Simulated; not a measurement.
A starting guess for GaMo₃N:

```xyz
5
Lattice="3.9121 0.0000 0.0000 0.0000 3.9121 0.0000 0.0000 0.0000 3.9121" Properties=species:S:1:pos:R:3 pbc="T T T"
Ga     0.0000     0.0000     0.0000
Mo     0.0000     1.9561     1.9561
Mo     1.9561     0.0000     1.9561
Mo     1.9561     1.9561     0.0000
N      1.9561     1.9561     1.9561
```

Spin-polarised; directions of the starting spins, atom by atom: 0 ↑ ↑ ↑ 0.

**Question.** What pressure does plane-wave PAW r²SCAN find here?

**Answer.** 44.6 GPa.

**Question.** Cell and atoms are relaxed under the start's symmetry. What changes?

**Answer.** The volume grows by 13.8 % and the energy changes by -205 meV/atom; space group Pm-3m. Structure at the end of this first relaxation, on a coarse k-mesh:
```xyz
5
Lattice="4.0845 0.0000 0.0000 0.0000 4.0845 0.0000 0.0000 0.0000 4.0845" Properties=species:S:1:pos:R:3 pbc="T T T"
Ga     0.0000     0.0000     0.0000
Mo     0.0000     2.0423     2.0423
Mo     2.0423     0.0000     2.0423
Mo     2.0423     2.0423     0.0000
N      2.0423     2.0423     2.0423
```

The start of the workflow was typed in or built on a structure type; neither database checked (COD, Materials Project) lists it. Whether it is the stable phase at ambient conditions was not checked. The cell was relaxed with r²SCAN under the symmetry of its start; whether a distortion lowers the energy is not shown. The workflow began spin-polarised and lost its moments.

Potentials: the earlier of the program's two PAW sets. The files were generated under PBE; for other functionals the program regenerates the frozen cores, and for LDA and PBEsol the local potential too.
